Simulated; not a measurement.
Sb2Te3 (Bi2Te3 type, space group R-3m)

```
CELL_PARAMETERS angstrom
      2.13805     1.23440     9.94161
     -2.13805     1.23440     9.94161
      0.00000    -2.46881     9.94161
ATOMIC_POSITIONS crystal
  Sb 0.39906 0.39906 0.39906
  Sb 0.60094 0.60094 0.60094
  Te 0.00000 0.00000 0.00000
  Te 0.21017 0.21017 0.21017
  Te 0.78983 0.78983 0.78983
```

In this cell atom 5 (Te, nearest neighbour Sb at 3.005 Å; its periodic images, 4.28 Å or more away, move with it) is moved by s along Cartesian z, unit vector (0.000, 0.000, 1.000); all other atoms and the cell stay fixed.

Computed with PBE-D3(BJ) (plane waves to 420 eV, PAW, scalar-relativistic). k mesh 7×7×7 (Γ-centred), Fermi-Dirac smearing 0.05 eV. The energy includes the smearing's −TS. As the smearing reaches across the gap at some points, energies and forces of such displacements shift with the k mesh and the smearing. Sb2Te3 was relaxed with its symmetry unable to fall. Spin-orbit coupling is left out, though Sb and Te are heavy. ΔE is measured from the undisplaced structure. The last digit holds for this mesh only.

```tsv
s (Å)	ΔE (meV/cell)
-0.600	1069.9
-0.480	691.4
-0.360	389.3
-0.240	withheld
-0.120	42.0
0.000	0.0
0.120	39.3
0.240	148.5
0.360	310.3
0.480	505.5
0.600	716.4
```

Question: Fit a polynomial form (powers 2, 3, 4) to the given rows and predict ΔE at s = -0.240.

Answer: Least squares on the 10 given rows: ΔE = (2816)·s² + (-823.6)·s³ + (-931.6)·s⁴, in meV/cell with s in Å; root-mean-square residual 1.22 meV/cell. At -0.240 the fit gives 170.5 meV/cell; the calculation gives 171.5 meV/cell, so the interpolation is off by -1.0 (-0.6 %). The quadratic term alone would give 162.2 meV/cell.

(A displaced cell: forces are minus the slopes of the energy, force constants its curvatures, and phonons follow from these.)
